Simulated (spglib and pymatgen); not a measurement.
**Li₂S structure problem**

```cif
data_Li8S4
_chemical_formula_sum 'Li8 S4'
_space_group_name_H-M_alt 'Fm-3m'
_space_group_IT_number 225
_space_group_name_Hall '-F 4 2 3'
_cell_length_a 5.67034
_cell_length_b 5.67034
_cell_length_c 5.67034
_cell_angle_alpha 90.000
_cell_angle_beta 90.000
_cell_angle_gamma 90.000
loop_
_atom_site_label
_atom_site_type_symbol
_atom_site_symmetry_multiplicity
_atom_site_Wyckoff_symbol
_atom_site_fract_x
_atom_site_fract_y
_atom_site_fract_z
_atom_site_occupancy
Li1 Li 8 c 0.25000 0.25000 0.25000 1
S1 S 4 a 0.00000 0.00000 0.00000 1
```

Task: With the formal charges Li +1, S -2, give the electrostatic site potentials and the Ewald energy per formula unit.

Result: Ewald energy -29.55 eV per Li2S (-2851 kJ/mol). Potentials: Li (8c) -10.34 V, S (4a) 19.21 V (zero of potential: the cell average). This is the point-charge term alone, without repulsion, polarisation or covalency.

Structure: Materials Project mp-1153, relaxed with DFT. Analysis: spglib and pymatgen, 0.01 Å.
